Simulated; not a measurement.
Relaxed candidate structures of ZnSnN₂:

**A**
```cif
data_N2SnZn
_chemical_formula_sum 'N2 Sn1 Zn1'
_space_group_name_H-M_alt 'P 1'
_space_group_IT_number 1
_cell_length_a 4.04419
_cell_length_b 4.04419
_cell_length_c 3.66533
_cell_angle_alpha 90.000
_cell_angle_beta 90.000
_cell_angle_gamma 90.000
loop_
_space_group_symop_operation_xyz
  'x, y, z'
loop_
_atom_site_label
_atom_site_type_symbol
_atom_site_fract_x
_atom_site_fract_y
_atom_site_fract_z
_atom_site_occupancy
N1 N 0.50000 0.00000 0.18987 1
N2 N 0.00000 0.50000 0.18987 1
Sn1 Sn 0.50000 0.50000 0.00886 1
Zn1 Zn 0.00000 0.00000 0.27482 1
```
Spin order: non-magnetic.

**B**
```
ZnSnN2
1.0
   -2.16709     2.16709     6.33023
    2.16709    -2.16709     6.33023
    2.16709     2.16709    -6.33023
N Sn Zn
4 2 2
Direct
  0.37500   0.62500   0.75000
  0.37500   0.12500   0.75000
  0.87500   0.62500   0.25000
  0.37500   0.62500   0.25000
  0.75000   0.25000   0.50000
  0.00000   0.00000   0.00000
  0.25000   0.75000   0.50000
  0.50000   0.50000   0.00000
```
Spin order: non-magnetic.

**C**
```
CELL_PARAMETERS angstrom
      3.63294     0.00000     0.00000
     -1.81647     3.14622     0.00000
      0.00000     0.00000     4.47395
ATOMIC_POSITIONS crystal
  N  0.33333 0.66667 0.00000
  N  0.00000 0.00000 0.50000
  Sn 0.00000 0.00000 0.00000
  Zn 0.33333 0.66667 0.50000
```
Spin order: non-magnetic.

Put the candidates in order of energy per atom, lowest first, for r2SCAN (plane waves to 500 eV, PAW, scalar-relativistic).

C (reference), A (+0.48 eV/atom), B (+1.08 eV/atom)

The lowest structure calculated, Pna2₁, oP16, non-magnetic, is not among these; it lies 0.26 eV/atom below the lowest of them. Probably no minimum, since a slightly shaken restart fell lower: P4mm, tP4, non-magnetic (by 0.48 eV/atom, to P-6m2). 1 run with a doubtful electronic state, a coarser numerical grid, an end not at rest or a source that can't be used is left out. Each run could gain symmetry but not lose that of its start, so entries can be saddle points. All of these are generated cells (placed on structure types, drawn at random, substituted or restacked) that were not matched to a known phase here. Each structure is listed in the lowest spin state found for it. Energies are at zero temperature and pressure, without zero-point motion. No spin polarisation in the result.
